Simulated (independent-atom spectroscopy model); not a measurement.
## X-ray fluorescence of La₅CuPb₃

Material: La₅CuPb₃, density 7.795 g/cm³ (from a DFT-relaxed cell). Calculated with the Sherman equation for a thick sample under monochromatic light: primary fluorescence only, ideal detector. Only a fixed set of main lines is modelled (Kα, Kβ; from Sc Lℓ, Lη, Lα, Lβ1-4,6,15, Lγ1-3; from Gd Mα and Mβ, which are rough), and Siegbahn partners within 80 eV are merged at their weighted mean. Lines under 1 keV or 0.3 % are left out.

Conditions: 59.54 keV photons, incidence 45°, take-off 45° from the surface.

```
energy (keV)  assignment  relative intensity  depth (μm)
       4.649    La Lα1,2                0.46         1.6
      10.551      Pb Lα1                 1.9         5.9
      12.307      Pb Lβ4                0.33         8.7
      12.614      Pb Lβ1                 1.8         9.2
      12.620   Pb Lβ2,15                0.62         9.2
      12.794      Pb Lβ3                0.39         9.5
      14.765      Pb Lγ1                0.36         9.2
      33.034      La Kα2                53.2          41
      33.442      La Kα1               100.0          42
      37.720      La Kβ3                12.4          51
      37.801      La Kβ1                24.0          52
      38.728      La Kβ2                 8.2          54
```

The depth is the 1/e sampling depth of each line in this geometry.

No peak is listed for Cu: its lines are not excited, lie outside the range or fall under the cut.
